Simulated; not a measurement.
# ScOF and its competing phases

Computed with DFT PBE, scalar-relativistic, plane waves, PAW. All cells share a 420 eV cutoff and Γ-centred k meshes spaced at most about 0.3 Å⁻¹ (2π included). No spin polarisation.

Formation energies are uncorrected and refer to the elements' standard structures at the same level (F₂, O₂ as molecules).

All energies are static (0 K, no zero-point motion).

The competitors are the elements and 3 reference phases of this chemical system (from databases or known types, among them ScF3, ScOF), relaxed at the same level; some compounds that the Crystallography Open Database lists aren't among them, so the margin is a lower bound.

The candidate was reached from: a relaxed cell, shaken at random and relaxed again.

```yaml
crystal:
  lattice:
    - [2.63820, -2.72888, 0.00000]
    - [2.63820, 2.72888, 0.00000]
    - [0.00000, 0.00000, 5.08848]
  atoms:
    - { symbol: Sc, position: [0.25000, 0.75000, 0.68399] }
    - { symbol: Sc, position: [0.75000, 0.25000, 0.31601] }
    - { symbol: O, position: [0.75000, 0.75000, 0.50000] }
    - { symbol: O, position: [0.25000, 0.25000, 0.50000] }
    - { symbol: F, position: [0.00000, 0.50000, 0.00000] }
    - { symbol: F, position: [0.50000, 0.00000, 0.00000] }
```

Q: Is it stable, and against what?

A: Not the lowest form: another structure of the same formula lies lower. Its formation energy is -3.709 eV/atom. The lowest competing phase at this composition is this:

```tsv
phase	space group	source	share of atoms	ΔE_f (eV/atom)
ScOF	P2_1/c (No. 14)	Materials Project	1.0000	-3.741
```

The candidate lies 32 meV/atom above this phase (33 meV/atom from unrounded values). Its margin to the true hull is at least that. The candidate matches no cell in the subsets of the Crystallography Open Database and the Materials Project at hand. Checks: imaginary modes on a 2×2×1 q mesh (to 90i cm⁻¹). So it is a saddle point, neither stable nor metastable.
